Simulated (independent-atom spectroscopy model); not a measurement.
# Ion backscattering of TlFeBr₄

Material: TlFeBr₄, density 4.648 g/cm³ (from a DFT-relaxed cell). Calculated for a thin film: kinematic factor at the mean atomic weight, Rutherford cross section in the laboratory frame with L'Ecuyer screening, area = atoms × cross section. Energy loss, isotope splitting and nuclear resonances are left out, resolution is ideal, and atoms about as light as the ion give no peak.

Conditions: 2 MeV ⁴He ions, scattering angle 160°.

```tsv
energy (keV)	assignment	relative intensity	kinematic factor	cross section (b/sr)
1514	Fe	10.4	0.7569	0.919
1646	Br	75.3	0.8232	1.67
1854	Tl	100.0	0.9268	8.87
```

Q: How do the shares of the listed intensity compare with the atomic fractions?

A: Tl: 53.9 % of the intensity, 16.7 % of the atoms; Br: 40.5 % of the intensity, 66.7 % of the atoms; Fe: 5.6 % of the intensity, 16.7 % of the atoms. The Rutherford cross section grows roughly as Z².
